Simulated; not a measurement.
# What settings do to one calculation: P started on a S site in zincblende MgS, 54 atoms, charge −1

unnamed code (PAW, plane waves), atoms fixed. The base input:

```yaml
crystal:
  lattice:
    - [0.000000, 8.477299, 8.477299]
    - [8.477299, 0.000000, 8.477299]
    - [8.477299, 8.477299, 0.000000]
  atoms:
    - { symbol: Mg, position: [0.000735, 0.994710, 0.003747] }
    - { symbol: Mg, position: [0.668646, 0.998618, 0.998551] }
    - { symbol: Mg, position: [0.000452, 0.666964, 0.004642] }
    - { symbol: Mg, position: [0.000566, 0.000639, 0.663591] }
    - { symbol: Mg, position: [0.330128, 0.338543, 0.329027] }
    - { symbol: Mg, position: [0.665391, 0.665364, 0.006614] }
    - { symbol: Mg, position: [0.669883, 0.999267, 0.662803] }
    - { symbol: Mg, position: [0.999709, 0.667332, 0.663142] }
    - { symbol: Mg, position: [0.666498, 0.668301, 0.656736] }
    - { symbol: Mg, position: [0.004515, 0.998677, 0.329422] }
    - { symbol: Mg, position: [0.334587, 0.337660, 0.997432] }
    - { symbol: Mg, position: [0.661927, 0.007885, 0.331764] }
    - { symbol: Mg, position: [0.006089, 0.663467, 0.333497] }
    - { symbol: Mg, position: [0.330880, 0.335130, 0.668168] }
    - { symbol: Mg, position: [0.665694, 0.664116, 0.334607] }
    - { symbol: Mg, position: [0.000116, 0.341549, 0.990874] }
    - { symbol: Mg, position: [0.335793, 0.993624, 0.342041] }
    - { symbol: Mg, position: [0.669453, 0.334512, 0.000206] }
    - { symbol: Mg, position: [0.000759, 0.329638, 0.664411] }
    - { symbol: Mg, position: [0.327449, 0.669335, 0.332420] }
    - { symbol: Mg, position: [0.662056, 0.330243, 0.668994] }
    - { symbol: Mg, position: [0.337633, 0.995048, 0.997698] }
    - { symbol: Mg, position: [0.997763, 0.336132, 0.331890] }
    - { symbol: Mg, position: [0.336659, 0.667267, 0.995273] }
    - { symbol: Mg, position: [0.327786, 0.005184, 0.664536] }
    - { symbol: Mg, position: [0.662323, 0.342181, 0.330020] }
    - { symbol: Mg, position: [0.330344, 0.669611, 0.669911] }
    - { symbol: S, position: [0.090013, 0.088548, 0.081426] }
    - { symbol: S, position: [0.752272, 0.082987, 0.082412] }
    - { symbol: S, position: [0.089037, 0.739319, 0.085165] }
    - { symbol: S, position: [0.072374, 0.092768, 0.750549] }
    - { symbol: S, position: [0.751655, 0.751563, 0.087661] }
    - { symbol: S, position: [0.754198, 0.083831, 0.746508] }
    - { symbol: S, position: [0.081381, 0.749338, 0.751356] }
    - { symbol: S, position: [0.746839, 0.748537, 0.755605] }
    - { symbol: S, position: [0.090344, 0.076647, 0.414217] }
    - { symbol: S, position: [0.415328, 0.417935, 0.086242] }
    - { symbol: S, position: [0.749168, 0.083974, 0.408836] }
    - { symbol: S, position: [0.079544, 0.755046, 0.415254] }
    - { symbol: S, position: [0.418854, 0.422566, 0.745486] }
    - { symbol: S, position: [0.751993, 0.751884, 0.410348] }
    - { symbol: S, position: [0.085550, 0.415513, 0.080124] }
    - { symbol: S, position: [0.411420, 0.083903, 0.419666] }
    - { symbol: S, position: [0.752077, 0.421784, 0.070330] }
    - { symbol: S, position: [0.080136, 0.412476, 0.757601] }
    - { symbol: S, position: [0.417256, 0.752005, 0.419710] }
    - { symbol: S, position: [0.750380, 0.414195, 0.747860] }
    - { symbol: S, position: [0.418650, 0.084694, 0.077744] }
    - { symbol: S, position: [0.086651, 0.414675, 0.417979] }
    - { symbol: S, position: [0.418662, 0.748227, 0.083242] }
    - { symbol: S, position: [0.414333, 0.081271, 0.751894] }
    - { symbol: S, position: [0.749064, 0.418763, 0.422317] }
    - { symbol: S, position: [0.422582, 0.742684, 0.747771] }
    - { symbol: P, position: [0.417537, 0.409713, 0.417988] }
  symmetry: { detect: false }
kpoints:
  mp_grid: { grid: [1, 1, 1], shift: [0.25, 0.25, 0.25] }
hamiltonian:
  xc: pbesol
total_charge: -1
scf:
  occupations: { method: fermi_dirac, width: 0.01 }
output:
  forces: true
  eigenvalues: true
  populations: true
  charged_corrections: { epsilon: 8 }
  eigenstates: { kpoints: [[0.25, 0.25, 0.25]], e_range: [-6.0, 6.0], localisation: true }
```

Command:

```sh
dft run in.yaml --threads 2 --pin off --max-ram 30400MiB --runs-dir r --events-out ev --progress --plain --backend cuda --devices 0, --max-vram 18GiB
```

It converged in 8 iterations and 5.5 s of wall time on one NVIDIA H100 with 2 processor threads, on a host shared with other runs; peak host memory 1.6 GiB; largest force component 0.86 eV/Å. The cutoff was the default, 420 eV. The base isn't a converged reference: it has few k points, and its atoms are unrelaxed. Each run below changes the keys shown and caps the iterations.

```csv
run,changed,ending,iterations,free energy less the base (meV per atom),rms change of forces (eV/Å),change of pressure (GPa),"wall time (s, shared host)"
1,max_iter 4,not converged,–,–,–,–,–
2,"ecutrho_ratio 8, ecutwfc 800 eV, initial_magnetization 2, max_iter 60",converged,14,-0.3,0.000,–,12 GPU
3,"max_iter 9, mixing beta 0.2",converged,8,0.0,0.000,–,7.2 GPU
4,"dispersion d3bj, mixing beta 0.2, max_iter 50",converged,8,other zero,0.001,–,3.7 GPU
5,"width 1.0 eV, max_iter 70",converged,9,-205.3,0.232,–,4.6 GPU
6,"xc_grid 3 (2 is the default), max_iter 60",converged,8,0.0,0.000,–,9.1 GPU
7,"n_extra_bands 60, max_iter 70, total_charge 0",converged,49,other zero,0.311,–,12 GPU
8,"max_iter 4, n_extra_bands 1",not converged,–,–,–,–,–
9,"xc_grid 2 (2 is the default), mixing algorithm linear, max_iter 80, total_charge 1",refused,–,–,–,–,–
10,"initial_magnetization 8, xc_grid 1 (2 is the default), max_iter 90, total_charge -2",converged,14,other zero,0.031,–,5.8 GPU
```

«Other zero»: another functional, charge or dispersion term moves the zero of energy, so the difference says nothing of accuracy.

Problem. Which changes leave the result alone, and which of the same physical model moves the forces most?

Solution. The forces move by under 0.002 eV/Å in runs 2, 3, 6. Run 5 (width 1.0 eV, max_iter 70) moves them most among the runs with the same functional, charge and dispersion term, by 0.232 eV/Å.

Problem. Why did some runs give no result?

Solution. - run 1: did not converge after 4 iterations: dr2 = 3.85e-4 (threshold 1.00e-7), under the density mixer `msr1`, which `scf.mixing.algorithm: auto` chose by the deck's other keys (type `scf.mixing.algorithm: msr1` to keep it);
- run 8: did not converge after 4 iterations: dr2 = 6.37e-4 (threshold 1.00e-7), under the density mixer `msr1`, which `scf.mixing.algorithm: auto` chose by the deck's other keys (type `scf.mixing.algorithm: msr1` to keep it);
- run 9: YAML parse error: error: line 71 column 24: unknown variant `linear`, expected one of auto, anderson, broyden, msr1
